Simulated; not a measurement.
Input file for the unnamed code:

Unnamed-code input:
```yaml
crystal:
  lattice:
    - [7.4463315601, 0.0, 0.0]
    - [-3.7231657801, 6.4487122961, 0.0]
    - [0.0, 0.0, 5.113029654]
  atoms:
    - { symbol: Ti, position: [0.3333333333, 0.6666666667, 0.0] }
    - { symbol: Ti, position: [0.6666666667, 0.3333333333, 0.0] }
    - { symbol: Ti, position: [0.6666666667, 0.3333333333, 0.5] }
    - { symbol: Ti, position: [0.3333333333, 0.6666666667, 0.5] }
    - { symbol: Ti, position: [0.2505235865, 0.0, 0.25] }
    - { symbol: Ti, position: [0.7494764135, 0.0, 0.75] }
    - { symbol: Ti, position: [0.2505235865, 0.2505235865, 0.75] }
    - { symbol: Ti, position: [0.7494764135, 0.7494764135, 0.25] }
    - { symbol: Ti, position: [0.0, 0.2505235865, 0.25] }
    - { symbol: Ti, position: [0.0, 0.7494764135, 0.75] }
    - { symbol: Si, position: [0.6081102164, 0.0, 0.25] }
    - { symbol: Si, position: [0.3918897836, 0.0, 0.75] }
    - { symbol: Si, position: [0.6081102164, 0.6081102164, 0.75] }
    - { symbol: Si, position: [0.3918897836, 0.3918897836, 0.25] }
    - { symbol: Si, position: [0.0, 0.6081102164, 0.25] }
    - { symbol: Si, position: [0.0, 0.3918897836, 0.75] }
kpoints:
  mp_grid: { grid: [7, 7, 8] }
hamiltonian:
  xc: r2scan
  pseudopotentials: { paw: { folder: ./paw }, kind: paw }
scf:
  occupations: { method: gaussian, width: 0.05 }
relax:
  f_tol: 0.01
  max_steps: 60
  cell: { stress_tol: 0.015 }
output: { eigenvalues: true }
```

Output (shortened):

```
Relaxation: its limit of steps is 60 (relax.max_steps)
Pseudopotentials: kind: paw
Pseudopotential: Ti, paw, valence charge 12
Pseudopotential: Si, paw, valence charge 4
Functional definition: r2SCAN
Crystal: 16 atoms, lattice volume = 245.524 Å³
Basis set: ecut = 500 eV, 6229 PW (Γ), exchange–correlation on 240×240×160 points (64 copies of the dense FFT grid, shifted against one another)
Bands: 88, of which v1, the nominal top of the filled ones, is band 72 counted from 1 (71 counted from 0)
Symmetry: 24 space group operations
Space group: P63/mcm (ITA 193), of the structure as read, at distance tolerance 6.3e-5 Å
k-points: 40 of 392
PAW frozen core: Ti, regenerated for the run's functional
PAW frozen core: Si, regenerated for the run's functional
Initial density: superposition of atomic densities (chi_scale 0.1, normalization cell, long waves kept (reshape's long-wave potential 0.02 eV rms))
Initial wavefunctions: pseudopotential atomic-orbital guess
Eigensolver: davidson
Functional: x = r2scan, c = r2scan; τ floored in thin density (d = 2e-4 eV/Å³)
all-band conjugate gradients solve this SCF's bands
SCF 1 converged in 10 iterations: F = -28891.130410 eV  dr2 = 1.44e-8
relax step   1: F+E_penalty+E_count = -28891.13040974 eV  Δ(F+E_penalty+E_count) = +0.000e0 eV  max|allowed force component| = 2.301e-4 eV/Å  Δτ_max = 0.0000 Å  P = -0.030 GPa  Ω = 245.524 Å³  (10 SCF iters, dr2 threshold 1.00e-7 eV, accepted)
density extrapolation: transplant  |δρ|_rms = 3.516e-2 e/Å³  SAD shift = 1.149e-3 e/Å³
Crystal: 16 atoms, lattice volume = 245.419 Å³
Initial density: handed on by an earlier stage of this run
Initial wavefunctions: those handed on with the density
SCF 2 converged in 5 iterations: F = -28891.130539 eV  dr2 = 4.01e-8
relax step   2: F+E_penalty+E_count = -28891.13053851 eV  Δ(F+E_penalty+E_count) = -1.288e-4 eV  max|allowed force component| = 1.478e-3 eV/Å  Δτ_max = 0.0002 Å  P = +0.015 GPa  Ω = 245.419 Å³  energy of the carried Pulay correction = +4.642e-5 eV  (5 SCF …
density extrapolation: transplant  |δρ|_rms = 3.517e-2 e/Å³  SAD shift = 3.460e-4 e/Å³
Crystal: 16 atoms, lattice volume = 245.448 Å³
SCF 3 converged in 5 iterations: F = -28891.130543 eV  dr2 = 1.14e-8
relax step   3: F+E_penalty+E_count = -28891.13054299 eV  Δ(F+E_penalty+E_count) = -4.479e-6 eV  max|allowed force component| = 5.622e-4 eV/Å  Δτ_max = 0.0001 Å  P = +0.001 GPa  Ω = 245.448 Å³  energy of the carried Pulay correction = +3.370e-5 eV  (5 SCF …
Crystal: 16 atoms, lattice volume = 245.448 Å³
Initial wavefunctions: pseudopotential atomic-orbital guess (no wavefunctions were taken with the density)
SCF 4 converged in 6 iterations: F = -28891.130512 eV  dr2 = 3.54e-12
relax step   4: F+E_penalty+E_count = -28891.13051246 eV  Δ(F+E_penalty+E_count) = +3.053e-5 eV  max|allowed force component| = 5.670e-4 eV/Å  Δτ_max = 0.0000 Å  P = +0.001 GPa  Ω = 245.448 Å³  stress off target by 9.16e-4 GPa  SCF on the basis re-selected at …
SCF converged after 6 iterations
Free energy (F): -28891.130512 eV
Harris-Foulkes:  -28891.130512 eV  (|F-HF|=2.18e-11)
Internal energy: -28891.124917 eV  (E = F + TS)
E sigma→0 (E₀):  -28891.127714 eV
Entropy (-TS):   -0.005596 eV (-0.350 meV/atom)
Fermi energy:    12.916161 eV
--- Per-component energies (eV) ---
  E_band       = -1594.393903
  E_kinetic    = 3063.864441
  E_local      = -9615.428444  (includes V_loc(G=0)·N_el)
  E_nonlocal   = 730.610208
  E_hartree    = 3919.296714
  E_xc         = -1448.556796
  E_vxc        = -1929.168528  (∫ρ·V_xc dr)
  E_paw        = -13614.990489  (= ΣΔE_a)
  E_vpaw       = -1798.653521  (= ΣTr[D̂ρ^β])
  E_aug_tail   = -0.000155  (compensation charges beyond the density's cutoff)
  E_vtau       = 115.788726  (kinetic-family band-sum trace: ∫τ·v_τ [+ j·A + Jᵃ·Aᵃ] dr)
  E_ewald      = -11922.927232
  E_core_change = -2.993162  (= ΣΔE_core)
  E_smearing   = -0.005596  (= −TS)
  E_closure    =  0.000000  (closes the sum)
  Σ components = -28891.130512   (vs F -28891.130512, Δ=0.00e0)
--- Forces (eV/Å), atoms counted from 1 ---
  atom   1  Ti     0.00000000     0.00000000     0.00000000
  atom   2  Ti     0.00000000     0.00000000     0.00000000
  atom   3  Ti     0.00000000     0.00000000     0.00000000
  atom   4  Ti     0.00000000     0.00000000     0.00000000
  atom   5  Ti     0.00044586     0.00000000     0.00000000
  atom   6  Ti    -0.00044586     0.00000000     0.00000000
  atom   7  Ti     0.00022293     0.00038612     0.00000000
  atom   8  Ti    -0.00022293    -0.00038612     0.00000000
  atom   9  Ti    -0.00022293     0.00038612     0.00000000
  atom  10  Ti     0.00022293    -0.00038612     0.00000000
  atom  11  Si    -0.00056702     0.00000000     0.00000000
  atom  12  Si     0.00056702     0.00000000     0.00000000
  atom  13  Si    -0.00028351    -0.00049105     0.00000000
  atom  14  Si     0.00028351     0.00049105     0.00000000
  atom  15  Si     0.00028351    -0.00049105     0.00000000
  atom  16  Si    -0.00028351     0.00049105     0.00000000
  max |Σ_I F_I| component: 1.66e-17 eV/Å
--- Stress (GPa, compression-positive) ---
        0.000916       0.000000       0.000000
        0.000000       0.000916       0.000000
        0.000000       0.000000      -0.000082
  P = ⅓ Tr σ = 0.0006 GPa (0.006 kbar)
  The stress holds the Pulay correction. Without it, at fixed plane waves, as pw.x and ABINIT print it: P = -0.0787 GPa
  The stress includes an estimate of the error left by incomplete SCF convergence (largest component  0.0000 GPa …
--- Band table (eV; the first three rows and the last of 40) ---
  k-point 0: bands = ["-46.3784", "-46.3610", "-46.3610", "-46.3468", "-46.3460", "-46.3460", "-45.7979", "-45.7974", "-45.6216", "-45.6213", "-21.6909", "-21.6692", "-21.6519", "-21.6315", "-21.6315", "-21.5899", "-21.5899", "-21.5898", "-21.5898", …
  k-point 1: bands = ["-46.3772", "-46.3604", "-46.3604", "-46.3480", "-46.3465", "-46.3465", "-45.7913", "-45.7908", "-45.6285", "-45.6281", "-21.6891", "-21.6689", "-21.6404", "-21.6403", "-21.6403", "-21.5945", "-21.5945", "-21.5811", "-21.5811", …
  k-point 2: bands = ["-46.3737", "-46.3588", "-46.3588", "-46.3514", "-46.3482", "-46.3482", "-45.7725", "-45.7721", "-45.6478", "-45.6476", "-21.6825", "-21.6682", "-21.6518", "-21.6518", "-21.6193", "-21.6099", "-21.6099", "-21.5699", "-21.5699", …
  k-point 39: bands = ["-46.3621", "-46.3621", "-46.3537", "-46.3537", "-46.3536", "-46.3536", "-45.7104", "-45.7104", "-45.7104", "-45.7104", "-21.6717", "-21.6717", "-21.6360", "-21.6360", "-21.6357", "-21.6357", "-21.5742", "-21.5742", "-21.5659", …
  band table: 88 of 88 bands, residual norms ≤ 1.0e-3 eV
--- Relaxed structure (3 steps of the walk, 3 accepted, 1 SCFs on fresh bases) ---
  F+E_penalty+E_count = -28891.13051246 eV   max|allowed force component| = 5.670e-4 eV/Å   (the final SCF, on the basis selected at the relaxed cell)
to start a new deck from the relaxed geometry:
  cell:  # Å, volume = 245.4480 Å³
    - [7.447654904336137, 2.887242340264361e-11, 0.0]
    - [-3.7238274521930728, 6.449858345760421, 0.0]
    - [0.0, 0.0, 5.109632973455959]
  atoms:
    - { symbol: Ti, position: [0.33333333333333326, 0.6666666666666667, 0.0] }
    - { symbol: Ti, position: [0.6666666666666667, 0.3333333333333333, 0.0] }
    - { symbol: Ti, position: [0.6666666666666667, 0.3333333333333333, 0.5] }
    - { symbol: Ti, position: [0.33333333333333326, 0.6666666666666667, 0.5] }
    - { symbol: Ti, position: [0.2504819311412029, 0.0, 0.25] }
    - { symbol: Ti, position: [0.749518068858797, 0.0, 0.7500000000000001] }
    - { symbol: Ti, position: [0.2504819311412029, 0.25048193114120293, 0.7500000000000001] }
    - { symbol: Ti, position: [0.7495180688587971, 0.7495180688587971, 0.25] }
    - { symbol: Ti, position: [0.0, 0.2504819311412029, 0.25] }
    - { symbol: Ti, position: [0.0, 0.7495180688587971, 0.7500000000000001] }
    - { symbol: Si, position: [0.6081023410611227, 0.0, 0.25] }
    - { symbol: Si, position: [0.39189765893887735, 0.0, 0.7500000000000001] }
    - { symbol: Si, position: [0.6081023410611226, 0.6081023410611226, 0.7500000000000001] }
    - { symbol: Si, position: [0.3918976589388773, 0.39189765893887735, 0.25] }
    - { symbol: Si, position: [-5.551204344743434e-17, 0.6081023410611225, 0.25] }
    - { symbol: Si, position: [-2.7758252264158446e-17, 0.3918976589388773, 0.7500000000000001] }
```

Cost: roughly 7 core-minutes on shared cores.

Space group P6_3/mcm. The workflow started from a Materials Project entry (that database holds measured and hypothetical structures alike); the Crystallography Open Database files this formula in space group No. 193, but the cells were not matched. Its standing as an ambient phase is unchecked. Symmetry was held in the r²SCAN relaxation; its stability against distortions is not shown here. No spin polarisation was allowed.

Potentials: the earlier of the program's two PAW sets. The files were generated under PBE; for other functionals the program regenerates the frozen cores, and for LDA and PBEsol the local potential too.

The unnamed code is a plane-wave DFT program.
